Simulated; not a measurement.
TaS$_{2}$:
```
TaS2
1.0
    3.32647     0.00000     0.00000
   -1.66323     2.88080     0.00000
    0.00000     0.00000    12.31636
Ta S
2 4
Direct
  0.00000   0.00000   0.75000
  0.00000   0.00000   0.25000
  0.33333   0.66667   0.12405
  0.66667   0.33333   0.87595
  0.66667   0.33333   0.62405
  0.33333   0.66667   0.37595
```

Relaxed with r²SCAN+D4. Special points in fractions of this cell's reciprocal vectors: Γ (0.000, 0.000, 0.000); M (0.500, 0.000, 0.000); K (0.333, 0.333, 0.000); A (0.000, 0.000, 0.500); L (0.500, 0.000, 0.500); H (0.333, 0.333, 0.500).

List the band energies nearest the Fermi level at these points for r²SCAN+D4 with spin–orbit coupling in a plane-wave PAW code.

In eV from the Fermi level; about four levels below and three above (degenerate sets whole), none deeper than 8.9 eV; points with the same levels are listed once.

| k | below | above |
|---|---|---|
| Γ | -1.49 -1.49 -0.53 -0.53 | 0.76 0.76 1.77 1.77 |
| M | -0.44 -0.44 -0.15 -0.15 | 3.68 3.68 3.70 3.70 |
| K | -2.07 -2.07 -2.02 -2.02 | 0.50 0.50 0.86 0.86 |
| A | -1.51 -1.51 -1.51 -1.51 | 1.44 1.44 1.44 1.44 |
| L | -0.23 -0.23 -0.23 -0.23 | 3.69 3.69 3.69 3.69 |
| H | -2.05 -2.05 -1.99 -1.99 | 0.52 0.52 0.88 0.88 |

Space group P6_3/mmc. The first step of the workflow began from a Materials Project structure, measured or hypothetical; the Crystallography Open Database files this formula in space group No. 194, but the cells were not matched. It is not the phase usual at ambient conditions (space group No. 164). The cell was relaxed with r²SCAN+D4 under the symmetry of its start; whether a distortion lowers the energy is not shown. No spin polarisation was allowed.

Potentials: the later of the program's two PAW sets.
